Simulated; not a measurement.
## A trial form of AsSe3

Theory: DFT PBE, scalar-relativistic, plane waves, PAW. Cutoff 420 eV, Gaussian smearing, Γ-centred meshes. Cell and atoms relax first on a coarse mesh and then on a finer one. In between, the cell is made exact in the group found at 0.06 Å. In metals the finer mesh still leaves noise of several meV/atom or more. The steps can't lower the symmetry of their start. No spin polarisation.

A trial structure of AsSe3 was built thus: species swapped into a database cell of AgTe3 (P4/mmm, No. 123), with As on the Ag sites and Se on the Te sites. Lengths were set from tabulated atomic sizes, so they are only a guess.

```xyz
4
Lattice="2.9997 0.0000 0.0000 0.0000 2.9997 0.0000 0.0000 0.0000 12.1315" Properties=species:S:1:pos:R:3 pbc="T T T"
As    0.0000    0.0000    0.0000
Se    0.0000    0.0000    2.5917
Se    0.0000    0.0000    6.0658
Se    0.0000    0.0000    9.5398
```

The zero of energy is the elements' standard structures at the same level; no fitted shifts are applied.

Question: Which structure results?

Answer: The symmetry stays P4/mmm (No. 123). The volume per atom shrinks by 14.8 %, from 27.3 to 23.3 Å³. The shortest distance goes from 2.59 Å (As–Se) to 2.71 Å (As–Se). The ratio c/a of the conventional cell changes by a factor of 1.10. Conventional cell: a = 2.751 Å, c = 12.290 Å. As is surrounded by 2 Se at 2.71 Å and 4 As at 2.75 Å; Se on a site of symmetry 4mm is surrounded by 1 As at 2.71 Å and 4 Se at 2.75 Å; Se on a site of symmetry 4/mmm has 4 Se at 2.75 Å.

```
As Se
1.0
     2.75104    0.00000    0.00000
     0.00000    2.75104    0.00000
     0.00000    0.00000   12.29042
As Se
1 3
Direct
  0.00000 0.00000 0.00000
  0.00000 0.00000 0.22019
  0.00000 0.00000 0.50000
  0.00000 0.00000 0.77981
```

Question: Give its energy and gap.

Answer: The formation energy is +0.12 eV/atom and the gap on the 16×16×4 mesh of the 4-atom cell is 0 eV (a metal).

A positive value: parting into the elements would lower its energy.

The last run used Gaussian smearing of 0.10 eV. No dispersion correction is applied, so the spacing and binding between layers, chains or molecules are poorly described. An odd number of electrons in the primitive cell allows no gap without spin; a larger cell or a magnetic state could open one. The cell is a metal run without spin; a magnetic state may lie lower. The reference forms of As and Se are held partly by dispersion forces, which this level lacks. Symmetry constrained the relaxation, so the result can be a saddle point. In all, the 3 runs took 2.3 min on 1 thread of Arm Neoverse V2, with other jobs on the host.
